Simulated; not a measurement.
**Property card for SnSe**

SnSe:
Space group F-43m (No. 216); a = b = c = 6.6646 Å, α = β = γ = 90.00°

```csv
atom,site,symmetry,x,y,z
Se,4d,-43m,0.7500,0.7500,0.7500
Sn,4a,-43m,0.0000,0.0000,0.0000
```
(The calculation used a cell of 2 atoms; values per cell refer to that cell.)

Space group F-43m (No. 216), zinc blende; conventional cell a = b = c = 6.665 Å, α = β = γ = 90.00°.

Method: PBEsol (plane waves, PAW). Geometry: relaxed at this level of theory. Other levels are named where they apply.

Cell and energy:

| Property | Result |
|---|---|
| Volume per atom | 37.00 Å³ |
| Density | 4.44 g/cm³ |
| Formation energy from the elements (no fitted shifts) | -0.10 eV/atom |

Electronic structure:

| Item | Result |
|---|---|
| Electronic character | metallic (no gap) |
| Density of states at the Fermi level | 0.18 states/eV per atom (mean over ±0.08 eV) |
| Gap with spin–orbit coupling | none (metallic) |

Mechanics:

| Property | Result |
|---|---|
| Bulk modulus (Birch–Murnaghan fit) | 31.9 GPa |
| Pressure derivative B′ | 2.9 |
| Elastic constants (relaxed ions, GPa) | C11 = 29.3, C12 = 32.8, C44 = -13.1 |
| Mechanical stability | unstable (C has a negative eigenvalue) |

Phonons:

| Quantity | Result |
|---|---|
| Highest zone-centre frequency | 118 cm⁻¹ |
| Zone-centre stability | no imaginary mode at Γ |

The start of the workflow was typed in or built on a structure type; neither database checked (COD, Materials Project) lists it. It is not the phase usual at ambient conditions (space group No. 62). The PBEsol relaxation kept the symmetry of its start. As this level gives no gap, shear constants depend on the k-mesh and smearing (Fermi–Dirac, 0.1 eV here). As this level gives no gap, phonon frequencies hold no LO–TO term and depend on the k-mesh and smearing (Fermi–Dirac, 0.1 eV here). The references are the lowest solids computed at this level, not always the standard phases. Spin–orbit coupling is left out wherever it is not named.

Potentials: the earlier of the program's two PAW sets. The files were generated under PBE; for other functionals the program regenerates the frozen cores, and for LDA and PBEsol the local potential too.
